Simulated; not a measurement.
How far is this Sn2Ru from the hull?

Level of theory: DFT PBE, scalar-relativistic, plane waves, PAW. Settings: cutoff 420 eV, Γ-centred meshes spaced at most about 0.3 Å⁻¹, and about 0.25 Å⁻¹ or finer for metals (2π included), Gaussian smearing. No spin polarisation.

Formation energies are uncorrected and refer to the elements' standard structures at the same level. The references include grey tin.

Temperature and zero-point effects are left out.

The competitors are the elements and 4 reference phases of this chemical system (from databases or known types: Sn2Ru, Sn3Ru2, Sn7Ru3, SnRu), relaxed at the same level; other known phases may be missing.

The candidate was reached from: random cell.

```
CELL_PARAMETERS angstrom
3.20434 0.00000 0.00000
0.00000 3.20434 0.00000
0.00000 0.00000 6.18954
ATOMIC_POSITIONS crystal
Sn 0.50000 0.50000 0.23364
Sn 0.50000 0.50000 0.76636
Ru 0.00000 0.00000 0.50000
```

Problem. Is it stable, and against what?

Solution. Not stable. Its formation energy is -0.070 eV/atom. The lowest competing mixture at this composition is this:

| phase | space group | source | share of atoms | ΔE_f (eV/atom) |
| --- | --- | --- | --- | --- |
| Ru | - | element | 0.0476 | 0.000 |
| Sn7Ru3 | Im-3m (No. 229) | Materials Project | 0.9524 | -0.181 |

The mixture lies at -0.172 eV/atom, and the candidate lies 102 meV/atom above it (103 meV/atom from unrounded values). The candidate matches no cell in the subsets of the Crystallography Open Database and the Materials Project at hand. It is metastable at best. Checks: no imaginary mode on a 2×2×1 q mesh. The Crystallography Open Database lists this formula in another space group (No. 140).
